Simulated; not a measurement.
GeO2:
Space group P4₂/mnm (No. 136); a = b = 4.4283 Å, c = 2.8844 Å, α = β = γ = 90.00°

```tsv
atom	site	symmetry	x	y	z
Ge	2a	m.mm	0.0000	0.0000	0.0000
O	4f	m.2m	0.3063	0.3063	0.0000
```

Relaxed with PBEsol. DFT-PBEsol with PAW potentials gives a gap of 1.56 eV.

**Question.** What gap does HSE06 give on the same cell (PAW)?

**Answer.** 3.54 eV, 1.98 eV more. The hybrid was solved on a coarser mesh and at special points; its gap is the smallest among all of these.

```json
[
 {"k": "Γ", "v1 PBEsol": "0.00", "c1 PBEsol": "1.56", "v1 HSE06": "0.00", "c1 HSE06": "3.54"},
 {"k": "Z", "v1 PBEsol": "-1.90", "c1 PBEsol": "5.94", "v1 HSE06": "…", "c1 HSE06": "…"},
 {"k": "M", "v1 PBEsol": "-1.49", "c1 PBEsol": "4.72", "v1 HSE06": "…", "c1 HSE06": "…"},
 {"k": "A", "v1 PBEsol": "-1.16", "c1 PBEsol": "4.44", "v1 HSE06": "-1.24", "c1 HSE06": "6.60"},
 {"k": "R", "v1 PBEsol": "-1.38", "c1 PBEsol": "6.16", "v1 HSE06": "…", "c1 HSE06": "…"},
 {"k": "X", "v1 PBEsol": "-0.84", "c1 PBEsol": "4.66", "v1 HSE06": "…", "c1 HSE06": "…"}
]
```

**Question.** Top valence (v1) and lowest conduction level (c1) in eV from each method's valence maximum (which need not be a listed point): supply the withheld HSE06 values.

**Answer.** 
- R, v1 HSE06: -1.20
- R, c1 HSE06: 8.49
- X, v1 HSE06: -0.79
- X, c1 HSE06: 6.80
- Z, v1 HSE06: -2.00
- Z, c1 HSE06: 8.28
- M, v1 HSE06: -1.59
- M, c1 HSE06: 6.91

Cost on shared cores: the PBEsol run (SCF on a 6×6×10 mesh, then bands and DOS) around 20 core-seconds (rough), the HSE06 run (SCF on 4×4×6, then a few points) roughly 80 core-seconds; the tasks are unlike.

Space group P4_2/mnm (rutile). The cell was relaxed with PBEsol under the symmetry of its start; phonons on a q-mesh show no instability. Scalar-relativistic: spin–orbit coupling is off unless named, which matters more the heavier the elements.

Potentials: the earlier of the program's two PAW sets. The files were generated under PBE; for other functionals the program regenerates the frozen cores, and for LDA and PBEsol the local potential too.
